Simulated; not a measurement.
AlRu: stiffness from a series of strains

```yaml
crystal:
  lattice:
    - [2.99160, 0.00000, 0.00000]
    - [0.00000, 2.99160, 0.00000]
    - [0.00000, 0.00000, 2.99160]
  atoms:
    - { symbol: Al, position: [0.00000, 0.00000, 0.00000] }
    - { symbol: Ru, position: [0.50000, 0.50000, 0.50000] }
```

Atom numbers follow the list: Al1, Ru2.

Conventional cell: a = 2.992 Å, b = 2.992 Å, c = 2.992 Å, α = 90.00°, β = 90.00°, γ = 90.00°. Around Al (atom 1) lie 8 Ru at 2.59 Å. Around Ru (atom 2) lie 8 Al at 2.59 Å.

The geometry is COD entry 1527371, unchecked; take it as a test cell.

Spin polarisation is left out, and whether a magnetic state lies lower isn't shown here.

These are results of DFT, PBEsol, all-electron LAPW, scalar-relativistic, not measurements.

Numerical set-up: a Γ-centred 12×12×12 k mesh, Fermi–Dirac smearing of 0.05 eV, basis error target 1 meV/atom, no spin polarisation.

The strain is applied along the Cartesian axes of the cell as listed (γ is the engineering shear, twice εxy = εyz = εzx). Fractional coordinates are held (clamped ions).

σ is the change of stress from the unstrained cell, whose pressure is -3.42 GPa (positive in compression); in σ tension is positive, so slopes are stress–strain coefficients at that pressure. In a metal the k mesh adds noise.

Only quantities that a quadratic follows smoothly over the whole series are listed; rougher ones are left out.

```tsv
γ	σxy (GPa)
-0.0200	-2.78
-0.0100	-1.34
0.0000	0.00
0.0200	2.42
```

(1) Fit the series and read off the stiffness at zero strain.

(2) One run, at γ = 0.0100, is withheld. Predict its row.

Answers

(1) Least-squares fits y = p0 + p1 x + p2 x² to the rows give σxy (GPa): p1 = 130, p2 = -450. So C44 (clamped ions) = 130 GPa.

(2) The fits give 1.26; the run gave 1.25.

Time and hardware: 5 timed runs behind this (inputs of 2 atoms) took 19 to 24 s of wall time each (median 20 s), on one thread of Arm Neoverse V2 or Intel Xeon Platinum 8488C (Sapphire Rapids). Launch command: `dft run input.yaml --threads 1 --pin off --max-ram 3072MiB --backend cpu --events-out ev --progress --plain --runs-dir out`. The hosts were shared, so the times are rough. The program was a development build.
